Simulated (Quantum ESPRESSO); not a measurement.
# Band energies of MoSe2 monolayer at -1.5 % biaxial strain

```
CELL_PARAMETERS angstrom
      3.21937     0.00000     0.00000
     -1.60969     2.78806     0.00000
      0.00000     0.00000    16.30000
ATOMIC_POSITIONS crystal
  Se 0.00000 0.00000 0.89684
  Se 0.00000 0.00000 0.10316
  Mo 0.33333 0.66667 0.00000
```

norm-conserving PBE (stringent potentials; Quantum ESPRESSO, 104 Ry, without SOC); path ΓMKΓ; energies in eV from the valence-band maximum.

```csv
k (1/Å),point,band 27,band 28,band 29,band 30,band 31,band 32,band 33,band 34
0.00,Γ,-2.06,-2.06,-1.01,-1.01,-0.55,3.11,3.11,3.33
0.11,,-2.16,-2.02,-1.08,-0.98,-0.55,2.98,3.13,3.17
0.23,,-2.43,-1.91,-1.25,-0.94,-0.56,2.68,2.71,3.11
0.34,,-2.78,-1.73,-1.50,-1.01,-0.62,2.22,2.52,2.88
0.45,,-3.15,-1.77,-1.50,-1.22,-0.76,1.90,2.51,2.64
0.68,,-3.93,-2.29,-1.73,-1.11,-0.98,1.83,2.25,2.95
0.79,,-3.95,-2.49,-1.92,-1.13,-0.76,2.00,2.16,3.23
0.90,,-3.95,-2.64,-2.04,-1.01,-0.60,2.14,2.21,3.46
1.01,,-3.97,-2.74,-2.10,-0.86,-0.50,2.15,2.41,3.61
1.13,M,-3.98,-2.77,-2.12,-0.79,-0.47,2.16,2.50,3.66
1.34,,-3.91,-2.98,-2.08,-1.66,-0.29,2.14,2.65,3.52
1.45,,-3.85,-3.12,-2.34,-2.10,-0.23,2.06,2.83,3.06
1.56,,-3.82,-3.18,-2.99,-2.17,-0.15,1.94,2.72,3.03
1.67,,-3.97,-3.38,-3.18,-2.26,-0.05,1.81,2.53,3.20
1.78,K,-4.20,-3.45,-3.16,-2.32,0.00,1.75,2.47,3.28
1.96,,-3.72,-3.36,-3.26,-2.12,-0.18,1.89,2.57,3.02
2.06,,-3.58,-3.33,-3.12,-1.91,-0.34,1.95,2.64,2.79
2.15,,-3.61,-3.37,-2.75,-1.67,-0.47,1.86,2.62,2.67
2.24,,-3.69,-3.36,-2.37,-1.44,-0.57,1.68,2.50,2.63
2.33,,-3.79,-3.27,-2.02,-1.24,-0.65,1.55,2.41,2.54
2.52,,-3.30,-2.68,-1.54,-0.94,-0.79,1.66,2.35,2.39
2.61,,-3.07,-2.23,-1.56,-0.87,-0.74,1.84,2.33,2.53
2.71,,-2.83,-1.80,-1.69,-0.85,-0.64,2.11,2.40,2.75
2.80,,-2.59,-1.83,-1.45,-0.87,-0.58,2.46,2.57,2.98
2.89,,-2.32,-1.96,-1.20,-0.93,-0.55,2.80,2.85,3.17
3.08,Γ,-2.06,-2.06,-1.01,-1.01,-0.55,3.11,3.11,3.33
```

The PBE gap is indirect, 1.55 eV, from K to 50 % of the way from K to Γ; the smallest direct gap is 1.75 eV. The valence-band maximum lies 5.20 eV below the vacuum level.

Spin-orbit splittings are left out.

Geometry strained from the cell relaxed with PBEsol, atoms relaxed again.
